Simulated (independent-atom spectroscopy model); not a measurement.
**Angle-resolved photoemission from 6.8 nm C on Si**

Calculated: angle-resolved photoelectron peak ratio of a uniform film on a substrate, with effective attenuation lengths from TPP-2M inelastic mean free paths (nominal band gaps) corrected for elastic scattering by the single-scattering albedo, Dirac-Hartree-Slater cross sections, magic-angle geometry in the dipole approximation. Angles are from the surface normal. Film C (2.19 g/cm³) on Si (2.33 g/cm³), photon energy 5414.7 eV, peaks C 1s (film) and Si 1s (substrate).

Attenuation lengths: 9.89 nm for the film peak in the film, 7.26 nm for the substrate peak in the film and 6.42 nm in the substrate.

The ratio is R = R∞·[1 − exp(−d/(L_f cos θ))]/exp(−d/(L_s cos θ)), with L_f and L_s the first two lengths and R∞ = 0.1101 the ratio of the bulk signals, which holds the third.

```tsv
emission angle (°)	film/substrate ratio
0	0.140
10	0.143
20	0.155
30	0.178
40	0.222
45	0.257
50	0.311
55	0.394
```
